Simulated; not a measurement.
Candidates compared on computed values. The layers that confine heat around a phase-change memory cell, and thermal barrier coatings, want the lowest attainable thermal conductivity.

The yardstick is sapphire. High-temperature limit of the Cahill–Pohl model. A layer 10 nm thick carries 3 GW/m².

Computed with a plane-wave PAW program. v_l, v_t, Young's modulus: r²SCAN, elastic tensor, Hill average; volume per atom: r²SCAN, relaxed cell; gap: r²SCAN.

Runs started from generated or typed cells of the structure named: BP; BAs; ZnSiP2; GaP. No claim is made that these are known or stable phases: Mg2TeS (R3m, hR4). Spin–orbit coupling is left out unless named; in separate runs it moves the gap by BAs −0.07 eV (r²SCAN), Mg2TeS (R3m, hR4) −0.28 eV (PBEsol); it moves the gap of CdIn2O4, GaP by under 0.05 eV.

| crystal | v_l (km/s) | v_t (km/s) | V (Å³/atom) | Young's modulus (GPa) | E_g (eV) |
|---|---|---|---|---|---|
| CdIn2O4 (spinel) | 5.52 | 2.62 | 13.91 | 129 | 1.57 |
| BP (zinc blende) | 11.62 | 7.65 | 11.67 | 389 | 1.41 |
| BAs (zinc blende) | 7.89 | 5.13 | 13.69 | 311 | 1.37 |
| ZnSiP2 (chalcopyrite) | 7.13 | 4.19 | 18.92 | 148 | 1.56 |
| GaP (zinc blende) | 6.32 | 3.75 | 20.25 | 142 | 1.84 |
| sapphire (α-Al2O3), reference | 10.93 | 6.43 | 8.50 | 408 | 7.14 |
| Mg2TeS (R3m, hR4) | 4.67 | 2.33 | 27.86 | 44.9 | 2.09 |

Working rules: κ_min = k_B n^(2/3)(v_l + 2v_t)/2.48 = 0.5567 (v_l + 2v_t)/V^(2/3); drop = flux × thickness/κ_min; relative value = κ_min/κ_min,ref.

Compute κ_min, temperature drop and relative κ_min for ZnSiP2, showing the steps.


1. κ_min = 0.5567 × (7.13 + 2 × 4.19)/18.92^(2/3) = 1.216 W/(m·K)
2. temperature drop: 3 GW/m² × 10 nm/1.216 = 25 K
3. relative κ_min: 1.216/3.180 = 0.38

Which order results for relative κ_min (lowest first)?

The same steps for every row:

```tsv
crystal	κ_min (W/(m·K))	temperature drop (K)	κ_min (relative)
CdIn2O4 (spinel)	1.036	29	0.33
BP (zinc blende)	2.913	10	0.92
BAs (zinc blende)	1.766	17	0.56
ZnSiP2 (chalcopyrite)	1.216	25	0.38
GaP (zinc blende)	1.036	29	0.33
sapphire (α-Al2O3), reference	3.180	9.4	1.00
Mg2TeS (R3m, hR4)	0.565	53	0.18
```

By relative κ_min (lowest first): Mg2TeS (R3m, hR4) (0.18 ± 0.0040), CdIn2O4 (0.33 ± 0.0072) ≈ GaP (0.33 ± 0.0073), ZnSiP2 (0.38 ± 0.0085), BAs (0.56 ± 0.012), BP (0.92 ± 0.021), sapphire (1.00 ± 0.022). The ± follows from allowances picked for this note (v_l 3 %, v_t 3 %, volume per atom 1 %), carried to first order and added in quadrature, each row's own inputs moving alone; ≈ joins neighbours closer than their two ± added in quadrature. 6 of the 6 others clearly beat the reference on this figure.

How does κ_min vary with Young's modulus across these crystals?

κ_min rises with Young's modulus in these rows (rank correlation 0.99 over 7 rows). The usual reason: stiff bonds mean fast sound.

κ_min estimates the floor for disordered forms near or above the Debye temperature; it is no prediction for the crystal, which as a rule conducts more, and far more where bonds are stiff. Only crystals with gaps over 1.2 eV at this level were drawn, so that electrons carry little heat when undoped. Where several phases of a formula are at hand, those over 0.1 eV/atom above the lowest were not drawn (by r²SCAN where it compared them, else by the largest value; a layered or molecular lowest phase counts only with a dispersion term); other phases could lie lower still. Crystals of Pb, Bi, Tl or Hg, those whose gap spin–orbit coupling moves by over 0.3 eV, and those of Te, I or Sb with no such test at hand were not drawn. The rows are a sample and no shortlist: familiar crystals first, some related and some not, whatever their agreement with measurement; tables with many equal figures were not kept. Limits of the draw: no hydrogen; for moduli and speeds, an anisotropy index under 2.5, no layered crystals; no unfamiliar magnets, and cubic perovskites only if shown or known to be stable. As a rule kept out of such tables: 4f compounds, open-shell compounds run without a Hubbard term, cells found unstable in the tests at hand, cells close to a higher symmetry, and runs set to a pressure or over 12 % in volume from the crystal's fullest run.
